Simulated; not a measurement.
Al₂O₃:
```
Al2O3
1.0
    2.37884     1.37342     4.33075
   -2.37884     1.37342     4.33075
    0.00000    -2.74685     4.33075
Al O
4 6
Direct
  0.14816   0.14816   0.14816
  0.85184   0.85184   0.85184
  0.35184   0.35184   0.35184
  0.64816   0.64816   0.64816
  0.94368   0.55632   0.25000
  0.05632   0.44368   0.75000
  0.25000   0.94368   0.55632
  0.75000   0.05632   0.44368
  0.55632   0.25000   0.94368
  0.44368   0.75000   0.05632
```

Relaxed with r²SCAN. Special points in fractions of this cell's reciprocal vectors: Γ (0.000, 0.000, 0.000); T (0.500, 0.500, 0.500); H2 (0.766, 0.234, 0.500); H0 (0.500, -0.234, 0.234); L (0.500, 0.000, 0.000); S0 (0.367, -0.367, 0.000); S2 (0.633, 0.000, 0.367); F (0.500, 0.000, 0.500).

**Question.** List the band energies nearest the valence-band maximum at these points for plane-wave PAW r²SCAN.

**Answer.** In eV from the valence-band maximum; about four levels below and three above (degenerate sets whole), none deeper than 8.9 eV; points with the same levels are listed once.

| k | below | above |
|---|---|---|
| Γ | -0.52 -0.52 -0.05 -0.05 0.00 | 7.15 10.15 11.97 |
| T | -0.39 -0.39 -0.39 -0.39 | 9.64 9.64 12.21 12.21 |
| H2 | -0.87 -0.87 -0.52 -0.52 | 10.74 10.74 11.15 11.15 |
| L | -0.93 -0.93 -0.29 -0.29 | 10.44 10.44 10.73 10.73 |
| S0 | -0.91 -0.88 -0.58 -0.29 | 10.55 10.58 10.74 |
| F | -1.04 -0.92 -0.77 -0.26 | 10.62 10.80 10.91 |

Space group R-3c (corundum). The r²SCAN relaxation kept the symmetry of its start.

Potentials: the earlier of the program's two PAW sets. The files were generated under PBE; for other functionals the program regenerates the frozen cores, and for LDA and PBEsol the local potential too.
